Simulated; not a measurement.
MnNi (CsCl type, Pm-3m), the unnamed program at the r²SCAN level (PAW), all energies at zero smearing, with the estimated change up to a 700 eV cutoff added, with one set of potentials and settings (totals compare only within such a set). Cell of 2 atoms (1 Mn, 1 Ni): -9749.881 eV.

```json
[
 {"element": "Mn", "reference phase": "Cmcm, 4 atoms in the cell, spin-polarised", "E (eV/atom)": "-3904.0010"},
 {"element": "Ni", "reference phase": "Fm-3m, 1 atoms in the cell, spin-polarised", "E (eV/atom)": "-5845.2912"}
]
```

Formation energy per atom, worked out: (-9749.881 − 1×(-3904.0010) − 1×(-5845.2912))/2 = -0.294 eV/atom (-28 kJ per mol of atoms), at 0 K, without zero-point energy or fitted corrections.

The workflow started from a Materials Project entry (that database holds measured and hypothetical structures alike); the Crystallography Open Database files this formula in space group No. 221, but the cells were not matched. Its standing as an ambient phase is unchecked. The cell was relaxed with r²SCAN under the symmetry of its start; whether a distortion lowers the energy is not shown. Magnetic state: ferromagnetic, chosen from 5 collinear starts compared on coarse meshes (ties went to the first, and starts can fall back to one state), not a proven ground state. Other orbital occupations within this spin state were not tried. The references are the lowest solids computed at this level, not always the standard phases. The manganese reference at this level is an antiferromagnetic Cmcm phase, not α-Mn (plain r²SCAN puts it about 0.13 eV/atom below the α-Mn state found).

Potentials: the later of the program's two PAW sets.
